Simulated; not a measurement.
Here is the system:

Ba3CaTa2O9:
```yaml
crystal:
  lattice:
    - [5.81881, 0.00000, 0.00000]
    - [-2.90940, 5.03924, 0.00000]
    - [0.00000, 0.00000, 7.18764]
  atoms:
    - { symbol: Ba, position: [0.66667, 0.33333, 0.33500] }
    - { symbol: Ba, position: [0.33333, 0.66667, 0.66500] }
    - { symbol: Ba, position: [0.00000, 0.00000, 0.00000] }
    - { symbol: Ca, position: [0.00000, 0.00000, 0.50000] }
    - { symbol: Ta, position: [0.66667, 0.33333, 0.83222] }
    - { symbol: Ta, position: [0.33333, 0.66667, 0.16778] }
    - { symbol: O, position: [0.17587, 0.82413, 0.31427] }
    - { symbol: O, position: [0.82413, 0.17587, 0.68573] }
    - { symbol: O, position: [0.17587, 0.35174, 0.31427] }
    - { symbol: O, position: [0.82413, 0.64826, 0.68573] }
    - { symbol: O, position: [0.64826, 0.82413, 0.31427] }
    - { symbol: O, position: [0.35174, 0.17587, 0.68573] }
    - { symbol: O, position: [0.50000, 0.50000, 0.00000] }
    - { symbol: O, position: [0.50000, 0.00000, 0.00000] }
    - { symbol: O, position: [0.00000, 0.50000, 0.00000] }
```

This is the LDA-relaxed structure.

Q: All from DFT-LDA with PAW potentials, unless another level is named. Give the Born charges (a third of the trace).

A: Ba +2.76 to +2.81, Ca +3.09, Ta +6.59, O -2.93 to -2.65 e.

Q: What about the electronic dielectric constant ε∞ (DFPT)?

A: 4.70 (xx = yy), 4.56 (zz).

Space group P-3m1. The workflow started from a Materials Project entry (that database holds measured and hypothetical structures alike); the Crystallography Open Database copy checked does not list it. Whether it is the stable phase at ambient conditions was not checked. The cell was relaxed with LDA under the symmetry of its start; of distortions, only those at the zone centre were tested, and one mode there is weakly imaginary (32i cm⁻¹). No spin polarisation was allowed. Scalar-relativistic: spin–orbit coupling is off unless named, which matters more the heavier the elements.

Potentials: the later of the program's two PAW sets.
